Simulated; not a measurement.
Values for one crystal, relaxed and computed with plane-wave PAW PBE; other levels are named.

| Item | Result |
|---|---|
| Volume per atom | 30.11 Å³ |
| Band gap | 0.61 eV (indirect) |
| Valence-band maximum | on the M2–D line, 54 % of the way from M2 (k = 0.404, 0.404, 0.500) |
| Smallest direct gap on the standard path | 0.69 eV |
| Conduction-band minimum | on the M2–D line, 92 % of the way from M2 (k = 0.336, 0.336, 0.500) (2 equivalent valleys) |
| Formation energy from the elements (no fitted shifts) | -0.010 eV/atom |

Problem. Which of these materials gives this?
A) MgSe, rock salt
B) CaSe, rock salt
C) BaTe, rock salt
D) TeSe2, C2 (Te on 2b, Se on 4c)

Solution. D, TeSe2, C2 (Te on 2b, Se on 4c)

The workflow started from a Materials Project entry (that database holds measured and hypothetical structures alike); the Crystallography Open Database copy checked does not list it. Whether it is the stable phase at ambient conditions was not checked. Symmetry was held in the PBE relaxation; its stability against distortions is not shown here. A crystal of weakly bound chains computed without a dispersion correction: the cell and the soft elastic constants depend strongly on that. The references are the lowest solids computed at this level, not always the standard phases. Scalar-relativistic: spin–orbit coupling is off unless named, which matters more the heavier the elements.

Potentials: the later of the program's two PAW sets.
